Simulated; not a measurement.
Input file for the program:

Input:
```yaml
crystal:
  lattice:
    - [3.9933073621, 2.3055370805, 3.3228877105]
    - [-3.9933073621, 2.3055370805, 3.3228877105]
    - [0.0, -4.611074161, 3.3228877105]
  atoms:
    - { symbol: Ir, position: [0.5, 0.0, 0.5] }
    - { symbol: Ir, position: [0.5, 0.5, 0.0] }
    - { symbol: Ir, position: [0.0, 0.5, 0.5] }
    - { symbol: S, position: [0.8889075297, 0.3957881709, 0.1112014159] }
    - { symbol: S, position: [0.1110924703, 0.6042118291, 0.8887985841] }
    - { symbol: S, position: [0.1112014159, 0.8889075297, 0.3957881709] }
    - { symbol: S, position: [0.8887985841, 0.1110924703, 0.6042118291] }
    - { symbol: S, position: [0.3957881709, 0.1112014159, 0.8889075297] }
    - { symbol: S, position: [0.6042118291, 0.8887985841, 0.1110924703] }
    - { symbol: S, position: [0.6283430904, 0.6283430904, 0.6283430904] }
    - { symbol: S, position: [0.3716569096, 0.3716569096, 0.3716569096] }
kpoints:
  mp_grid: { grid: [7, 7, 7] }
  band_path:
    path:
      - [[0.0, 0.0, 0.0], [0.5, 0.5, 0.5], [0.5123949705, 0.4876050295, 0.5]]  # Γ-T-H_2
      - [[0.5, -0.4876050295, 0.4876050295], [0.5, 0.0, 0.0], [0.0, 0.0, 0.0], [0.4938025147, -0.4938025147, 0.0]]  # H_0-L-Γ-S_0
      - [[0.5061974853, 0.0, 0.4938025147], [0.5, 0.0, 0.5], [0.0, 0.0, 0.0]]  # S_2-F-Γ
    npoints: 16
hamiltonian:
  xc: r2scan
  pseudopotentials: { kind: paw }
scf:
  n_extra_bands: 22
  convergence: { dr2_threshold: 0.0000000001 }
  occupations: { method: gaussian, width: 0.05 }
checkpoint: { write: metal.run }
output:
  forces: true
  stress: true
  eigenvalues: true
  cutoff_correction: 700 eV
  dos:
    e_range: [-15.0, 12.0]
    de: 0.05
    nscf_kmesh: { grid: [11, 11, 11] }
    projected: { site_lists: { cell: [Ir, S] } }
```

Output (shortened):

```
Pseudopotential: Ir, paw, valence charge 17
Pseudopotential: S, paw, valence charge 6
Functional definition: r2SCAN
Crystal: 11 atoms, lattice volume = 183.557 Å³
Basis set: ecut = 500 eV, 4693 PW (Γ), exchange–correlation on 180×180×180 points (64 copies of the dense FFT grid, shifted against one another)
Bands: 72, of which v1, the nominal top of the filled ones, is band 50 counted from 1 (49 counted from 0)
Symmetry: 6 space group operations
Space group: R-3 (ITA 148), of the structure as read, at distance tolerance 5.7e-5 Å
k-points: 60 of 343
SCF iter   1: F=—  HF=-43097.316096 eV  |F-HF|=—  |Δ(HF+E_count)|=         —  Δρ=1.08e-2  dr2=2.03e-1  dr2_τ=3.83e-1  ethr=1.77e-3  ⟨swp⟩=6.0  Hψ=18498  notcnv=0  defer=359
preconditioner: auto → Kerker (q_TF=auto, 2.462 Å⁻¹)
SCF iter   2: F=—  HF=-43097.485024 eV  |F-HF|=—  |Δ(HF+E_count)|=   1.69e-1  Δρ=5.91e-3  dr2=3.41e-2  dr2_τ=7.80e-3  ethr=2.05e-4  ⟨swp⟩=3.0  Hψ=7694  notcnv=0  defer=816
SCF iter   3: F=—  HF=-43097.485676 eV  |F-HF|=—  |Δ(HF+E_count)|=   6.51e-4  Δρ=2.64e-3  dr2=7.41e-3  dr2_τ=7.07e-4  ethr=3.44e-5  ⟨swp⟩=1.0  Hψ=3505  notcnv=0  defer=816
SCF iter   4: F=—  HF=-43097.485980 eV  |F-HF|=—  |Δ(HF+E_count)|=   3.05e-4  Δρ=3.54e-4  dr2=2.74e-4  dr2_τ=1.09e-5  ethr=7.48e-6  ⟨swp⟩=2.6  Hψ=5637  notcnv=0  defer=816
SCF iter   5: F=—  HF=-43097.486046 eV  |F-HF|=—  |Δ(HF+E_count)|=   6.64e-5  Δρ=1.03e-4  dr2=3.03e-5  dr2_τ=1.18e-6  ethr=2.77e-7  ⟨swp⟩=2.5  Hψ=5613  notcnv=0  defer=816
SCF iter   6: F=—  HF=-43097.486053 eV  |F-HF|=—  |Δ(HF+E_count)|=   6.38e-6  Δρ=2.64e-5  dr2=1.81e-6  dr2_τ=1.05e-7  ethr=3.06e-8  ⟨swp⟩=2.0  Hψ=5573  notcnv=0  defer=816
SCF iter   7: F=—  HF=-43097.485936 eV  |F-HF|=—  |Δ(HF+E_count)|=   1.17e-4  Δρ=7.73e-6  dr2=1.33e-7  dr2_τ=6.19e-9  ethr=1.83e-9  ⟨swp⟩=2.5  Hψ=5803  notcnv=0  defer=816
SCF iter   8: F=—  HF=-43097.485936 eV  |F-HF|=—  |Δ(HF+E_count)|=   5.90e-8  Δρ=1.55e-6  dr2=5.19e-9  dr2_τ=2.89e-10  ethr=1.34e-10  ⟨swp⟩=2.0  Hψ=5637  notcnv=0  defer=816
SCF iter  10: F=-43097.485936 eV  HF=-43097.485936 eV  |F-HF|=1.46e-11  |Δ(HF+E_count)|=  6.55e-11  Δρ=8.94e-8  dr2=4.59e-11  dr2_τ=1.31e-12  ethr=1.00e-12  ⟨swp⟩=11.8  Hψ=20622  notcnv=0
SCF 1 converged in 10 iterations: F = -43097.485936 eV  dr2 = 4.59e-11
NSCF: frozen V_eff on 115 k-points
NSCF: frozen V_eff on 226 k-points
SCF converged after 10 iterations
Free energy (F): -43097.485936 eV
Harris-Foulkes:  -43097.485936 eV  (|F-HF|=1.46e-11)
Internal energy: -43097.481613 eV  (E = F + TS)
E sigma→0 (E₀):  -43097.483774 eV
Entropy (-TS):   -0.004324 eV (-0.393 meV/atom)
Estimated correction to a cutoff of 700 eV: -0.012814 eV
Fermi energy:    12.521947 eV
--- Per-component energies (eV) ---
  E_band       = -800.489359
  E_kinetic    = 2730.019474
  E_local      = -7229.887173  (includes V_loc(G=0)·N_el)
  E_nonlocal   = 447.685030
  E_hartree    = 2836.212129
  E_xc         = -1500.867057
  E_vxc        = -1757.862530  (∫ρ·V_xc dr)
  E_paw        = -32625.046055  (= ΣΔE_a)
  E_vpaw       = -760.257166  (= ΣTr[D̂ρ^β])
  E_aug_tail   = -0.000037  (compensation charges beyond the density's cutoff)
  E_vtau       = 97.388461  (kinetic-family band-sum trace: ∫τ·v_τ [+ j·A + Jᵃ·Aᵃ] dr)
  E_ewald      = -7753.769109
  E_core_change = -1.828815  (= ΣΔE_core)
  E_smearing   = -0.004324  (= −TS)
  E_closure    =  0.000000  (closes the sum)
  Σ components = -43097.485936   (vs F -43097.485936, Δ=0.00e0)
  [band-id]    e_kinetic+e_local+e_nonlocal+2·e_hartree+e_vxc+e_vpaw+e_augmentation_tail+e_vtau = -800.489682   (vs E_band -800.489359, Δ=-3.23e-4)
--- Forces (eV/Å), atoms counted from 1 ---
  atom   1  Ir     0.00000000     0.00000000     0.00000000
  atom   2  Ir     0.00000000     0.00000000     0.00000000
  atom   3  Ir     0.00000000     0.00000000     0.00000000
  atom   4  S     -0.00006150     0.00089513     0.00045117
  atom   5  S      0.00006150    -0.00089513    -0.00045117
  atom   6  S     -0.00074446    -0.00050083     0.00045117
  atom   7  S      0.00074446     0.00050083    -0.00045117
  atom   8  S      0.00080596    -0.00039430     0.00045117
  atom   9  S     -0.00080596     0.00039430    -0.00045117
  atom  10  S      0.00000000     0.00000000     0.00186139
  atom  11  S      0.00000000     0.00000000    -0.00186139
  max |Σ_I F_I| component: 5.85e-18 eV/Å
--- Stress (GPa, compression-positive) ---
       -0.002701       0.000000       0.000000
        0.000000      -0.002701       0.000000
        0.000000       0.000000       0.005058
  P = ⅓ Tr σ = -0.0001 GPa (-0.001 kbar)
--- Band table (eV; the first three rows and the last of 60) ---
  k-point 0: bands = ["-82.9219", "-82.9218", "-82.9218", "-39.3195", "-39.3121", "-39.3121", "-39.2247", "-39.2247", "-39.2208", "-39.0818", "-39.0817", "-39.0817", "-5.6070", "-4.2548", "-4.2548", "-3.4999", "-1.8459", "-0.8452", "-0.8452", "0.0153", …
  k-point 1: bands = ["-82.9219", "-82.9218", "-82.9218", "-39.3192", "-39.3124", "-39.3121", "-39.2246", "-39.2245", "-39.2210", "-39.0818", "-39.0817", "-39.0817", "-5.5386", "-4.3059", "-4.2186", "-3.4979", "-1.8812", "-0.9027", "-0.8376", "-0.1044", …
  k-point 2: bands = ["-82.9219", "-82.9218", "-82.9218", "-39.3183", "-39.3133", "-39.3121", "-39.2246", "-39.2240", "-39.2214", "-39.0818", "-39.0818", "-39.0818", "-5.3441", "-4.4694", "-4.1323", "-3.4906", "-1.9564", "-1.0156", "-0.8268", "-0.3551", …
  k-point 59: bands = ["-82.9218", "-82.9218", "-82.9218", "-39.3194", "-39.3123", "-39.3120", "-39.2262", "-39.2221", "-39.2219", "-39.0824", "-39.0824", "-39.0806", "-4.3360", "-4.2684", "-4.2069", "-3.2120", "-2.8070", "-1.6446", "-1.6078", "-1.1264", …
```

Cost: roughly 9 core-minutes on shared cores.

The workflow started from a Materials Project entry (that database holds measured and hypothetical structures alike); the Crystallography Open Database copy checked does not list it. Its standing as an ambient phase is unchecked. The r²SCAN relaxation kept the symmetry of its start; whether a distortion lowers the energy is not shown. No spin polarisation was allowed. With an odd number of electrons in the cell and no spin polarisation, the count alone makes it a metal. Scalar-relativistic: spin–orbit coupling is off unless named, which matters more the heavier the elements.

Potentials: the later of the program's two PAW sets.

The program is a plane-wave DFT code.
